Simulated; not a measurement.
In DFT-LDA with PAW potentials, CaTiO3 in the cubic perovskite structure (Pm-3m) relaxes to a = 3.804 Å. Ca has 12 nearest neighbours from 2.69 Å (cuboctahedral); Ti has 6 nearest neighbours from 1.90 Å (octahedral). Its formation energy from the elements is -3.29 eV/atom, with no fitted shifts.

It is gapped at this level: 1.88 eV (indirect). The valence maximum lies at R and the conduction minimum at Γ.

An equation-of-state fit gives a bulk modulus of 2050 kbar. The relaxed-ion elastic constants in GPa are C11 = 401, C12 = 108, C44 = 101. The elastic constants imply a Debye temperature near 796 K. Perturbation theory gives ε∞ = 6.28. Born charges are Ca +2.58, Ti +7.28, O -3.29 e. The phonon dispersion is unstable, down to 224i cm⁻¹. Without the LO–TO term the highest mode at Γ lies at 614 cm⁻¹.

The workflow started from an entry of the Crystallography Open Database (COD), which files this formula under 5 space groups. Its standing as an ambient phase is unchecked. The LDA relaxation kept the symmetry of its start. No spin polarisation was allowed. The references are the lowest solids computed at this level, not always the standard phases (solids in place of the gases).

Potentials: the later of the program's two PAW sets.
